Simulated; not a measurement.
The cell whose phonons are given is a generated cell of WC: the first start was made by placing the elements on the sites of a structure type, and the end was not matched to a known phase here, so it may be hypothetical. Known forms of WC include space group No. 187.

Phonons of a relaxed structure of WC by density-functional perturbation theory (low response-accuracy setting, no LO–TO term) at Γ and zone-boundary points with q components 0 or ½ of the primitive reciprocal vectors. These are PBE (plane waves to 420 eV, PAW, scalar-relativistic) values and carry that method's errors. Γ-centred k-mesh 18×18×8, Fermi–Dirac smearing 0.05 eV. The values are rounded to 5 cm⁻¹; in metals and narrow-gap cells they move by 10 % and more with mesh and smearing.

```
CELL_PARAMETERS angstrom
      2.91778     0.00000     0.00000
     -1.45889     2.52687     0.00000
      0.00000     0.00000     5.75210
ATOMIC_POSITIONS crystal
  W  0.00000 0.00000 0.00000
  W  0.00000 0.00000 0.50000
  C  0.33333 0.66667 0.25000
  C  0.66667 0.33333 0.75000
```

Space group P6₃/mmc (No. 194), NiAs type.

| q | wavenumbers (cm⁻¹; i marks imaginary) |
|---|---|
| Γ | 0 (×3), 160 (×2), 255, 410 (×2), 500, 540 (×2), 695 |
| M (½, 0, 0) | 140, 150, 155, 165, 200, 230, 510, 540, 595, 600, 670, 690 |
| A (0, 0, ½) | 120 (×4), 185 (×2), 495 (×4), 610 (×2) |
| L (½, 0, ½) | 150 (×2), 180 (×2), 195 (×2), 540 (×2), 610 (×2), 650 (×2) |

No instability shows at these points (nothing beyond 15i cm⁻¹, the threshold used here). Other wavevectors were not sampled, so this does not prove stability.

No spin polarisation in the result.
